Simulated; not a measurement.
NbO2:
```xyz
24
Lattice="-4.8605 4.8605 3.0216 4.8605 -4.8605 3.0216 4.8605 4.8605 -3.0216" Properties=species:S:1:pos:R:3 pbc="T T T"
Nb     4.7453     2.4954    -0.9136
Nb     2.4954     0.1152     0.5973
Nb     0.1152     2.3651     2.1081
Nb     7.2256    -0.1152     0.5973
Nb     4.9757     2.3651     2.4244
Nb     2.3651    -0.1152     3.9352
Nb     4.7453    -2.3651     2.4244
Nb     2.4954     4.9757     0.9136
O      5.9130     3.5473    -2.1682
O     -1.3132     3.8080     2.3643
O     -1.0525     1.3132     0.8534
O      1.3132     5.9130     2.3643
O     -1.0525     6.1737     0.6574
O      1.3132     1.0525     5.1898
O      1.0525     3.5473     0.6574
O      3.5473     3.8080     2.1682
O      3.8562     1.4706     0.8144
O      1.4706     1.0044     2.3252
O      1.0044     3.3899     3.8360
O      3.3899     3.8562    -0.6964
O      5.8649     3.3899     0.6964
O      3.3899    -1.0044     2.2072
O     -1.0044     1.4706     3.7181
O      1.4706     5.8649    -0.8144
```

Relaxed with PBE. Special points in fractions of this cell's reciprocal vectors: Γ (0.000, 0.000, 0.000); X (0.000, 0.000, 0.500); M (-0.500, 0.500, 0.500); Z (0.347, 0.347, -0.347); Z0 (-0.347, 0.653, 0.347); P (0.250, 0.250, 0.250); N (0.000, 0.500, 0.000).

Task: List the band energies nearest the valence-band maximum at these points for PBE in a plane-wave PAW code.

Result: In eV from the valence-band maximum; about four levels below and three above (degenerate sets whole), none deeper than 8.9 eV; points with the same levels are listed once.

```tsv
k	below	above
Γ	-0.67 -0.52 -0.52 -0.30	0.25 0.29 0.30 0.30
X	-0.51 -0.51 -0.46 -0.46	0.96 0.96 1.10 1.10
M	-0.34 -0.34 -0.27 -0.27	1.31 1.31 1.54 1.54
Z	-0.26 -0.17 -0.15 -0.15	1.16 1.24 1.29
P	-0.38 -0.38 -0.08 -0.08	0.79 0.79 0.81 0.81
N	-0.37 -0.22 -0.21 0.00	0.63 0.92 0.92
```

Space group I4_1/a. The first step of the workflow began from a Materials Project structure, measured or hypothetical; the Crystallography Open Database files this formula in space group No. 88, but the cells were not matched. Whether it is the stable phase at ambient conditions was not checked. The PBE relaxation kept the symmetry of its start; its stability against distortions is not shown here. No spin polarisation was allowed. Scalar-relativistic: spin–orbit coupling is off unless named, which matters more the heavier the elements.

Potentials: the later of the program's two PAW sets.
